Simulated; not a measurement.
## CaSiAu: what symmetry allows forces and stress to be

```
CELL_PARAMETERS angstrom
4.42111 0.00000 0.00000
-2.21056 3.82880 0.00000
0.00000 0.00000 3.79114
ATOMIC_POSITIONS crystal
Ca 0.33333 0.66667 0.98104
Si 0.00000 0.00000 0.48311
Au 0.66667 0.33333 0.53585
```

Level of theory: DFT PBE, scalar-relativistic, plane waves, PAW.

Plane waves to 420 eV, a k mesh through Γ of 12×12×10 on the computed 3-atom cell and Gaussian smearing (0.10 eV); no spin polarisation.

This distorted cell has space group P3m1, with 6 operations.

Question: Without a calculation: in which directions can each atom feel a force?

Answer: A force must be left unchanged by every operation that keeps its atom in place, so it lies in the space that those operations leave fixed. Atoms that the group maps onto each other feel forces of one size.
| atom | site symmetry | operations at the site | equivalent to atom | allowed force (Cartesian) |
| --- | --- | --- | --- | --- |
| Ca1 | 3m. | 6 | 1 | along (0.00, 0.00, 1.00) |
| Si2 | 3m. | 6 | 2 | along (0.00, 0.00, 1.00) |
| Au3 | 3m. | 6 | 3 | along (0.00, 0.00, 1.00) |

That leaves 3 independent force components of 9, tied by 1 condition that the forces sum to zero, so 2 remain. A relaxation in this cell that keeps the symmetry moves the atoms in these directions alone.

Question: And the stress tensor?

Answer: It must be invariant under the point group, which leaves 2 independent components: yz, xz, xy vanish; xx = yy.

Question: Do the computed values obey this?

Answer: Yes. Forces (eV/Å):
```
Ca1  0.000  0.000  0.427
Si2  0.000  0.000  0.289
Au3  0.000  0.000 -0.716
```

Stress (GPa, compression positive, xx yy zz yz xz xy): -0.68 -0.68 0.35 0.00 0.00 0.00. The program imposes the same operations on density, forces and stress, so this confirms the analysis and is no independent test of the calculation.

Spin–orbit coupling is left out, which can shift energies with elements as heavy as these.

Timing: the PBE single point behind this (3 atoms in its input) took 14 s (wall time) on one thread (processor not recorded). The program was a development build.
